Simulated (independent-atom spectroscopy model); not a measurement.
**Angle-resolved photoemission from 4.1 nm HfN on GaN**

Calculated: angle-resolved photoelectron peak ratio of a uniform film on a substrate, with effective attenuation lengths from TPP-2M inelastic mean free paths (nominal band gaps) corrected for elastic scattering by the single-scattering albedo, Dirac-Hartree-Slater cross sections, magic-angle geometry in the dipole approximation. Angles are from the surface normal. Film HfN (13.33 g/cm³) on GaN (6.15 g/cm³), photon energy 1253.6 eV, peaks Hf 4d5/2 (film) and Ga 3p3/2 (substrate).

Attenuation lengths: 1.25 nm for the film peak in the film, 1.36 nm for the substrate peak in the film and 1.76 nm in the substrate.

The ratio is R = R∞·[1 − exp(−d/(L_f cos θ))]/exp(−d/(L_s cos θ)), with L_f and L_s the first two lengths and R∞ = 2.602 the ratio of the bulk signals, which holds the third.

```tsv
emission angle (°)	film/substrate ratio
0	51.0
10	53.6
20	62.4
30	82.6
40	131
45	183
50	282
```
